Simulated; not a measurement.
## How much do the gradients of Rb₂Ba₈LiSb₆O₂ depend on the method?

Cell: a computed structure from the Materials Project (it need not be an observed phase), taken as it stands.

```
Rb Ba Li Sb O
1.0
     9.19965    0.00000    0.00000
    -0.15933    9.33356    0.00000
    -4.42485   -4.26656    8.26251
Rb Ba Li Sb O
2 8 1 6 2
Direct
  0.00823 0.00210 0.00532
  0.44067 0.42708 0.91479
  0.51271 0.69112 0.69621
  0.19050 0.97699 0.68592
  0.84805 0.06277 0.34086
  0.99234 0.53025 0.71756
  0.49160 0.30929 0.29729
  0.69751 0.20071 0.69740
  0.00597 0.49537 0.30834
  0.30329 0.79430 0.29509
  0.67075 0.71430 0.18696
  0.85473 0.63729 0.01518
  0.61297 0.10390 0.99500
  0.12001 0.37152 0.99916
  0.41532 0.87667 0.02188
  0.25848 0.24561 0.48882
  0.75177 0.75833 0.49626
  0.75811 0.28275 0.51360
  0.25272 0.74109 0.49936
```

Atoms are numbered from 1 in the order listed; like atoms form one site, named after its first atom.

First run. All values are calculated (DFT, PBE, plane waves and PAW, scalar-relativistic, 420 eV cutoff, Γ-centred 4×4×4 k-points, Fermi–Dirac smearing 0.05 eV), not measured.

```tsv
site	atom	V_zz (10²¹ V/m²)	η
Rb1	1	3.38	0.92
Rb2	2	4.77	0.76
Ba3	3	-12.89	0.20
Ba4	4	-10.23	0.80
Ba5	5	-10.08	0.86
Ba6	6	8.86	0.81
Ba7	7	-11.41	0.62
Ba10	10	-8.55	0.20
Sb12	12	26.1	0.09
Sb13	13	48.6	0.14
Sb14	14	28.0	0.20
Sb15	15	41.1	0.19
Sb16	16	7.40	0.73
O19	19	0.35	0.44
```

Second run. The same atoms and settings, except that the functional is r2SCAN and the cutoff is 500 eV.

Problem. What does the second run give?

Solution. 

```tsv
site	atom	V_zz	η	change of V_zz
Rb1	1	3.63	0.94	+0.25
Rb2	2	4.83	0.82	+0.06
Ba3	3	-13.35	0.20	-0.46
Ba4	4	-10.41	0.83	-0.18
Ba5	5	-10.30	0.91	-0.22
Ba6	6	9.20	0.78	+0.34
Ba7	7	-11.81	0.63	-0.40
Ba10	10	-8.90	0.20	-0.35
Sb12	12	26.1	0.10	-0.04
Sb13	13	50.3	0.15	+1.67
Sb14	14	28.2	0.22	+0.26
Sb15	15	42.8	0.17	+1.73
Sb16	16	7.57	0.73	+0.17
O19	19	0.43	0.63	+0.08
```

The largest change of V_zz is on Sb15, from 41.1 to 42.8. In per cent, |V_zz| changes by +1 to +8 on Rb, +2 to +4 on Ba, 0 to +4 on Sb (all sites that start above 2). Where |V_zz| stays above 0.1, η moves most on O19, from 0.44 to 0.63. The table leaves out 5 of the 19 sites, with |V_zz| up to 7.44; their tensors move by 0.32 at most along any direction. The statements above cover all sites.

With no gap above 0.1 eV, as in a metal, the gradients can converge slowly in k. Without spin–orbit coupling (the program notes it for Ba, Rb and Sb) the gradients can shift by some per cent, and by up to a factor of two, as the program warns. With these PAW files V_zz is typically within 2 to 3 % of all-electron values, but misses above 10 % occur on Li, Sb.

Of two timed runs behind this (inputs of 19 atoms), the shorter needed 5.3 min of wall time and the longer 9.3 min, on 2 threads of Arm Neoverse V2. Launch command: `dft run input.yaml --threads 2 --pin off --max-ram 5120MiB --backend cpu --events-out ev --progress --plain --runs-dir out`. The hosts were shared with other jobs. The program was a development build.
